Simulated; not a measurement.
A run. Input:

Input:
```yaml
crystal:
  lattice:
    - [4.2894680448, 0.0, 0.0]
    - [-2.1447340224, 3.7147882955, 0.0]
    - [0.0, 0.0, 8.0524871605]
  atoms:
    - { symbol: B, position: [0.7573843358, 0.6045618037, 0.7734908711] }
    - { symbol: B, position: [0.3954381963, 0.1528225321, 0.1068242044] }
    - { symbol: B, position: [0.8471774679, 0.2426156642, 0.4401575378] }
    - { symbol: B, position: [0.6045618037, 0.7573843358, 0.2265091289] }
    - { symbol: B, position: [0.1528225321, 0.3954381963, 0.8931757956] }
    - { symbol: B, position: [0.2426156642, 0.8471774679, 0.5598424622] }
    - { symbol: O, position: [0.1629676224, 0.5612847454, 0.4583753979] }
    - { symbol: O, position: [0.4387152546, 0.601682877, 0.7917087312] }
    - { symbol: O, position: [0.398317123, 0.8370323776, 0.1250420645] }
    - { symbol: O, position: [0.5612847454, 0.1629676224, 0.5416246021] }
    - { symbol: O, position: [0.601682877, 0.4387152546, 0.2082912688] }
    - { symbol: O, position: [0.8370323776, 0.398317123, 0.8749579355] }
    - { symbol: O, position: [0.0, 0.852591688, 0.6666666667] }
    - { symbol: O, position: [0.147408312, 0.147408312, 0.0] }
    - { symbol: O, position: [0.852591688, 0.0, 0.3333333333] }
kpoints:
  mp_grid: { grid: [8, 8, 4] }
hamiltonian:
  xc: lda
  pseudopotentials: { kind: paw }
scf:
  occupations: { method: fixed }
elastic: { mode: relaxed_ion, stencil: two_point, amplitude: 0.005, f_tol: 0.0005 }
output: { polarization: {} }
```

Output (shortened):

```
Pseudopotential: B, paw, valence charge 3
Pseudopotential: O, paw, valence charge 6
Functional definition: SPW92
Crystal: 15 atoms, lattice volume = 128.312 Å³
Basis set: ecut = 420 eV, 2493 PW (Γ)
Bands: 51, of which v1, the nominal top of the filled ones, is band 36 counted from 1 (35 counted from 0)
Symmetry: 6 space group operations
Space group: P3121 (ITA 152), of the structure as read, at distance tolerance 5.0e-5 Å
k-points: 35 of 256 (time reversal used)
SCF 1 converged in 11 iterations: F = -5909.878600 eV  dr2 = 1.69e-14
relax step   1: F+E_penalty+E_count = -5909.87859996 eV  Δ(F+E_penalty+E_count) = +0.000e0 eV  max|allowed force component| = 5.134e-4 eV/Å  Δτ_max = 0.0000 Å  (11 SCF iters, accepted)
Crystal: 15 atoms, lattice volume = 128.312 Å³
SCF 2 converged in 8 iterations: F = -5909.878600 eV  dr2 = 2.61e-14
relax step   2: F+E_penalty+E_count = -5909.87860001 eV  Δ(F+E_penalty+E_count) = -4.489e-8 eV  max|allowed force component| = 3.534e-4 eV/Å  Δτ_max = 0.0000 Å  (8 SCF iters, accepted)
Crystal: 15 atoms, lattice volume = 128.312 Å³
SCF 3 converged in 10 iterations: F = -5909.878600 eV  dr2 = 1.66e-16
Crystal: 15 atoms, lattice volume = 127.671 Å³
Basis set: ecut = 420 eV, 2477 PW (Γ)
Symmetry: 2 space group operations
k-points: 78 of 256 (time reversal used)
SCF 4 converged in 13 iterations: F = -5909.873688 eV  dr2 = 1.03e-14
relax step   1: F+E_penalty+E_count = -5909.87368831 eV  Δ(F+E_penalty+E_count) = +0.000e0 eV  max|allowed force component| = 1.563e-1 eV/Å  Δτ_max = 0.0000 Å  (13 SCF iters, accepted)
Crystal: 15 atoms, lattice volume = 127.671 Å³
SCF 5 converged in 12 iterations: F = -5909.875998 eV  dr2 = 6.82e-15
relax step   2: F+E_penalty+E_count = -5909.87599817 eV  Δ(F+E_penalty+E_count) = -2.310e-3 eV  max|allowed force component| = 8.218e-2 eV/Å  Δτ_max = 0.0072 Å  (12 SCF iters, accepted)
Crystal: 15 atoms, lattice volume = 127.671 Å³
SCF 6 converged in 11 iterations: F = -5909.876782 eV  dr2 = 8.02e-14
relax step   3: F+E_penalty+E_count = -5909.87678187 eV  Δ(F+E_penalty+E_count) = -7.837e-4 eV  max|allowed force component| = 1.883e-2 eV/Å  Δτ_max = 0.0097 Å  (11 SCF iters, accepted)
Crystal: 15 atoms, lattice volume = 127.671 Å³
SCF 7 converged in 11 iterations: F = -5909.876822 eV  dr2 = 1.06e-14
relax step   4: F+E_penalty+E_count = -5909.87682199 eV  Δ(F+E_penalty+E_count) = -4.012e-5 eV  max|allowed force component| = 1.737e-2 eV/Å  Δτ_max = 0.0028 Å  (11 SCF iters, accepted)
Crystal: 15 atoms, lattice volume = 127.671 Å³
SCF 8 converged in 10 iterations: F = -5909.876854 eV  dr2 = 2.23e-14
relax step   5: F+E_penalty+E_count = -5909.87685425 eV  Δ(F+E_penalty+E_count) = -3.226e-5 eV  max|allowed force component| = 1.254e-3 eV/Å  Δτ_max = 0.0012 Å  (10 SCF iters, accepted)
Crystal: 15 atoms, lattice volume = 127.671 Å³
SCF 9 converged in 8 iterations: F = -5909.876855 eV  dr2 = 5.31e-14
relax step   6: F+E_penalty+E_count = -5909.87685496 eV  Δ(F+E_penalty+E_count) = -7.025e-7 eV  max|allowed force component| = 3.530e-4 eV/Å  Δτ_max = 0.0003 Å  (8 SCF iters, accepted)
Crystal: 15 atoms, lattice volume = 127.671 Å³
SCF 10 converged in 2 iterations: F = -5909.876855 eV  dr2 = 1.70e-14
[...]
Stability not checked: this state was not tested for a lower state beside it, because too few of the mixer's solves of this state at the end of the SCF gave a …
Free energy (F): -5909.878600 eV
Harris-Foulkes:  -5909.878600 eV  (|F-HF|=0.00e0)
Internal energy: -5909.878600 eV  (E = F + TS)
E sigma→0 (E₀):  -5909.878600 eV
Fermi energy:    3.053111 eV
--- Per-component energies (eV) ---
  E_band       = -290.741405
  E_kinetic    = 1882.132125
  E_local      = -3899.119515  (includes V_loc(G=0)·N_el)
  E_nonlocal   = 528.740041
  E_hartree    = 1309.864422
  E_xc         = -837.719576
  E_vxc        = -1058.864782  (∫ρ·V_xc dr)
  E_paw        = -1771.500854  (= ΣΔE_a)
  E_vpaw       = -363.381978  (= ΣTr[D̂ρ^β])
  E_aug_tail   = 0.023859  (compensation charges beyond the density's cutoff)
  E_ewald      = -3123.446403
  E_core_change = 1.147299  (= ΣΔE_core)
  E_smearing   =  0.000000  (= −TS)
  E_closure    =  0.000000  (closes the sum)
  Σ components = -5909.878600   (vs F -5909.878600, Δ=0.00e0)
--- Forces (eV/Å), atoms counted from 1 ---
  atom   1  B      0.00035340     0.00001608    -0.00016514
  atom   2  B     -0.00019063     0.00029802    -0.00016514
  atom   3  B     -0.00016278    -0.00031410    -0.00016514
  atom   4  B     -0.00016278     0.00031410     0.00016514
  atom   5  B      0.00035340    -0.00001608     0.00016514
  atom   6  B     -0.00019063    -0.00029802     0.00016514
  atom   7  O      0.00019671     0.00022888    -0.00008303
  atom   8  O     -0.00029657     0.00005591    -0.00008303
  atom   9  O      0.00009986    -0.00028479    -0.00008303
  atom  10  O      0.00009986     0.00028479     0.00008303
  atom  11  O      0.00019671    -0.00022888     0.00008303
  atom  12  O     -0.00029657    -0.00005591     0.00008303
  atom  13  O     -0.00013221     0.00022900     0.00000000
  atom  14  O     -0.00013221    -0.00022900     0.00000000
  atom  15  O      0.00026443     0.00000000     0.00000000
  max |Σ_I F_I| component: 1.03e-16 eV/Å
--- Stress (GPa, compression-positive) ---
       -0.007948       0.000000       0.000000
        0.000000      -0.007948       0.000000
        0.000000       0.000000      -0.019710
  P = ⅓ Tr σ = -0.0119 GPa (-0.119 kbar)
--- Band table (eV; the first three rows and the last of 35) ---
  k-point 0: bands = ["-16.8619", "-16.0805", "-16.0805", "-14.5841", "-14.5841", "-14.1856", "-14.1705", "-14.1705", "-14.1280", "-5.5552", "-5.0358", "-5.0358", "-4.0827", "-4.0827", "-3.2576", "-3.2401", "-2.4794", "-2.4794", "-1.0061", "-1.0061", …
  k-point 1: bands = ["-16.8069", "-16.3960", "-15.7478", "-14.8390", "-14.3763", "-14.1850", "-14.1747", "-14.1676", "-14.1526", "-5.5242", "-5.2640", "-4.7688", "-4.2491", "-3.9345", "-3.5351", "-2.9381", "-2.5117", "-2.5053", "-1.4169", "-0.4875", …
  k-point 2: bands = ["-16.6468", "-16.6468", "-15.5504", "-15.0081", "-14.2350", "-14.2350", "-14.1787", "-14.1787", "-14.1666", "-5.4282", "-5.4282", "-4.5647", "-4.4076", "-3.7626", "-3.7626", "-2.6691", "-2.6691", "-2.5202", "-1.5763", "-0.1212", …
  k-point 34: bands = ["-16.0439", "-15.7623", "-15.6707", "-15.1378", "-15.1255", "-14.7983", "-14.3481", "-14.3206", "-14.2407", "-5.4246", "-5.0182", "-4.8712", "-3.8568", "-3.6348", "-3.1926", "-2.7765", "-2.2304", "-2.1917", "-1.4650", "-1.1141", …
--- Elastic constants: 3 strain directions × 2 members + reference (group order 6) ---
  dense FFT box of the reference and of every strained cell: 30×30×60
  strains applied: 11, 33, 23; error gains …
  reference relaxed by the batch: 2 steps …
  largest displacement 2.0e-5 Å; the constants are those of the deck's cell at these positions:
  atoms:
    - { symbol: B, position: [0.7573832639537283, 0.6045642567756908, 0.773490398139579] }
    - { symbol: B, position: [0.39543574322430924, 0.15281900717803765, 0.10682373147291223] }
    - { symbol: B, position: [0.8471809928219625, 0.24261673604627157, 0.44015706480624556] }
    - { symbol: B, position: [0.6045642567756908, 0.7573832639537285, 0.22650960186042113] }
    - { symbol: B, position: [0.15281900717803756, 0.39543574322430913, 0.893176268527088] }
    - { symbol: B, position: [0.24261673604627157, 0.8471809928219625, 0.5598429351937546] }
    - { symbol: O, position: [0.1629714646045614, 0.5612887583426553, 0.45837523109054684] }
    - { symbol: O, position: [0.43871124165734465, 0.601682706261906, 0.7917085644238802] }
    - { symbol: O, position: [0.39831729373809394, 0.8370285353954386, 0.12504189775721355] }
    - { symbol: O, position: [0.5612887583426553, 0.1629714646045614, 0.5416247689094531] }
    - { symbol: O, position: [0.6016827062619061, 0.43871124165734465, 0.2082914355761198] }
    - { symbol: O, position: [0.8370285353954386, 0.3983172937380939, 0.8749581022427865] }
    - { symbol: O, position: [0.0, 0.8525963465760653, 0.6666666666666666] }
    - { symbol: O, position: [0.14740365342393472, 0.14740365342393472, 0.0] }
    - { symbol: O, position: [0.8525963465760653, 0.0, 0.3333333333333333] }
  C = ∂σ_k/∂η_j (tension-positive GPa; Voigt order 11 22 33 23 13 12):
       184.695     46.829     11.028    -14.780      0.000      0.000
        46.829    184.695     11.028     14.780      0.000      0.000
        11.006     11.006     76.173      0.000      0.000      0.000
       -14.783     14.783      0.000     57.108      0.000      0.000
         0.000      0.000      0.000      0.000     57.108    -14.783
         0.000      0.000      0.000      0.000    -14.780     68.933
  reference stress σ⁰ (GPa):      0.008      0.008      0.020      0.000      0.000      0.000
  moduli (Voigt/Reuss/Hill, GPa): K = 64.81/51.19/58.00   G = 61.74/55.46/58.60   E = 131.51   ν = 0.122
  mechanically stable: yes (min eigenvalue of sym C = 47.10 GPa)
  e, the proper piezoelectric tensor (elastic.mode: relaxed_ion; C/m²; rows x y z; Voigt order 11 22 33 23 13 12):
      -0.23540    0.23540    0.00000    0.17384    0.00000    0.00000
       0.00000    0.00000    0.00000    0.00000   -0.17384    0.23540
       0.00000    0.00000    0.00000    0.00000    0.00000    0.00000
  ±, each entry's uncertainty from the finite density of the strings (C/m²), an estimate: the size of the correction for it that the entry includes:
       0.00145    0.00145    0.00000    0.00029    0.00000    0.00000
       0.00000    0.00000    0.00000    0.00000    0.00029    0.00145
       0.00000    0.00000    0.00000    0.00000    0.00000    0.00000
  strain η (Voigt 11):  stress-route row diagonal C_11 = 184.69 GPa, energy-path curvature d²(F+E_count+ΔE)/dδ²/Ω₀ = 184.51 GPa
         δ    σ_11 (GPa)             F (eV)   n_scf  n_hpsi   n_pw
    -5.000e-3      -0.9326       -5909.8768550       2   27000   2517   relax 6 steps, max|allowed force component| 3.53e-4 eV/Å
     5.000e-3       0.9144       -5909.8767928       2   27044   2551   relax 6 steps, max|allowed force component| 3.24e-4 eV/Å
  strain η (Voigt 33):  stress-route row diagonal C_33 = 76.17 GPa, energy-path curvature d²(F+E_count+ΔE)/dδ²/Ω₀ = 75.82 GPa
         δ    σ_33 (GPa)             F (eV)   n_scf  n_hpsi   n_pw
    -5.000e-3      -0.3718       -5909.8781509       2   12093   2516   relax 5 steps, max|allowed force component| 9.33e-5 eV/Å
     5.000e-3       0.3899       -5909.8777143       2   12124   2539   relax 5 steps, max|allowed force component| 1.66e-4 eV/Å
  strain η (Voigt 23):  stress-route row diagonal C_44 = 57.11 GPa, energy-path curvature d²(F+E_count+ΔE)/dδ²/Ω₀ = 56.92 GPa
         δ    σ_23 (GPa)             F (eV)   n_scf  n_hpsi   n_pw
    -5.000e-3      -0.2886       -5909.8780620       2   26971   2533   relax 5 steps, max|allowed force component| 2.41e-4 eV/Å
     5.000e-3       0.2825       -5909.8780646       2   27082   2533   relax 5 steps, max|allowed force component| 2.79e-4 eV/Å
--- Formal polarisation (Berry phase): one branch of a lattice of values; only differences between neighbouring runs are physical ---
  axis  mesh            electronic          ionic      p = total  spread (rad)  least overlap  resolved gap  δp at fixed H ≤   (phases in cycles; p mod 1 …
  b1    8×8×4           0.00000000    33.00000000    33.00000000      0.002172         0.9821        6.6509           5.1e-6
  b2    8×8×4           0.00000000    33.00000000    33.00000000      0.002172         0.9821        6.6509           5.1e-6
  b3    8×8×4           0.00000000    33.00000000    33.00000000      0.000164         0.9846        6.6509           2.6e-6
  quantum along a1:   0.03342996 e/Å² =    53.560705 µC/cm²
  quantum along a2:   0.03342996 e/Å² =    53.560705 µC/cm²
  quantum along a3:   0.06275705 e/Å² =   100.547873 µC/cm²
  P = (  0.55159438,   0.95538950,   2.07098253) e/Å² = (  883.751631,  1530.702727,  3318.079813) µC/cm²  (mod the quanta)
```

Cost: around 19 core-minutes (rough) on shared cores.

Space group P3_121. The workflow started from a Materials Project entry (that database holds measured and hypothetical structures alike); the Crystallography Open Database files this formula in space group No. 152, but the cells were not matched. Its standing as an ambient phase is unchecked. Symmetry was held in the LDA relaxation; phonons on a q-mesh show no instability.

Potentials: the later of the program's two PAW sets.

The program is a plane-wave DFT code.
